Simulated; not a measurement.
Starting cell, Au (hcp, Mg type):

```yaml
crystal:
  lattice:
    - [5.67397, 0.00000, 0.00000]
    - [-1.41849, 2.45690, 0.00000]
    - [2.83698, 0.00000, 4.76197]
  atoms:
    - { symbol: Au, position: [0.04167, 0.66667, 0.25000] }
    - { symbol: Au, position: [0.54167, 0.66667, 0.25000] }
    - { symbol: Au, position: [0.95833, 0.33333, 0.75000] }
    - { symbol: Au, position: [0.45833, 0.33333, 0.75000] }
```

A phonon eigenvector at L = (0.5, 0.0, 0.5) is frozen into this cell: atom i moves by Q times the vector below, so Q is the largest atomic displacement, in Å. The cell is held. It is one choice among 2 degenerate patterns. (q is in reciprocal vectors of the primitive cell; the cell shown is doubled to hold the pattern.)

```json
[
 {"atom": "Au3", "x": "0.500", "y": "-0.866", "z": "0.000"},
 {"atom": "Au4", "x": "-0.500", "y": "0.866", "z": "0.000"}
]
```

Atoms not listed stay in place.

Computed with LDA (plane waves to 420 eV, PAW, scalar-relativistic). k mesh 19×19×19 (Γ-centred), Fermi-Dirac smearing 0.05 eV. E stands for the smeared free energy. With partly filled bands, energies and forces of such displacements shift with the k mesh and the smearing. Au was relaxed with its symmetry unable to fall. Spin-orbit coupling is left out, though Au is heavy. The relaxation of Au began in Cmcm and ended in this group. This is one of several known forms of Au; the measured ambient cells at hand have space group No. 225. ΔE is measured from the undisplaced structure. The last digit holds for this mesh only.

```
Q (Å)    ΔE (meV/cell)
-------  -------------
-0.2800          277.7
-0.2333          197.4
-0.1867          128.6
-0.1400       withheld
-0.0933           32.8
-0.0467            8.2
0.0000             0.0
0.0467             8.2
0.0933            32.8
0.1400        withheld
0.1867           128.6
0.2333           197.4
0.2800           277.7
```

**Question.** Fit an even polynomial form (powers 2, 4) to the given rows and predict ΔE at Q = -0.1400.

**Answer.** Least squares on the 11 given rows: ΔE = (3810)·Q² + (-3407)·Q⁴, in meV/cell with Q in Å; root-mean-square residual 0.09 meV/cell. At -0.1400 the fit gives 73.4 meV/cell; the calculation gives 73.2 meV/cell, so the interpolation is off by 0.2 (+0.3 %). The quadratic term alone would give 74.7 meV/cell.

(A displaced cell: forces are minus the slopes of the energy, force constants its curvatures, and phonons follow from these.)
